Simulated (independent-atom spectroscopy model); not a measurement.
Simulated: specular X-ray reflectivity by Parratt recursion with Névot-Croce roughness and Henke factors; no beam divergence or background; θ is the grazing angle of incidence, not 2θ. Photon energy 8047.8 eV (λ = 1.5406 Å).

Q: A film of BN lies on SiC (density 3.21 g/cm³, roughness 0.19 nm). What thickness, density and surface roughness give this curve?

(θ (°), log₁₀ R): (0.100, 0.00), (0.150, 0.00), (0.200, -0.01), (0.250, -0.09), (0.300, -1.18), (0.350, -1.41), (0.400, -1.92), (0.450, -2.96), (0.500, -3.33), (0.550, -2.67), (0.600, -2.63), (0.650, -2.89), (0.700, -3.53), (0.750, -5.13), (0.800, -3.70), (0.850, -3.42), (0.900, -3.48), (0.950, -3.84), (1.000, -4.81), (1.050, -4.93), (1.100, -4.16), (1.150, -4.02), (1.200, -4.16), (1.250, -4.64), (1.300, -6.15), (1.350, -5.04), (1.400, -4.59), (1.450, -4.55), (1.500, -4.77), (1.550, -5.36), (1.600, -6.01), (1.650, -5.26), (1.700, -5.00), (1.750, -5.03), (1.800, -5.31), (1.850, -5.87), (1.900, -5.92), (1.950, -5.52), (2.000, -5.39), (2.050, -5.48)

A: The curve was made with thickness 15.4 nm, density 2.02 g/cm³ and roughness 0.61 nm. In a fit the fringe spacing fixes the thickness, the fringe contrast the density (the film is lighter than the substrate, whose critical angle can dominate), and the decay at high angle the roughness. Three successive clear minima on this grid, from 1.3° to 1.9°, give λ/(2Δsin θ) ≈ 15 nm without a refraction correction.
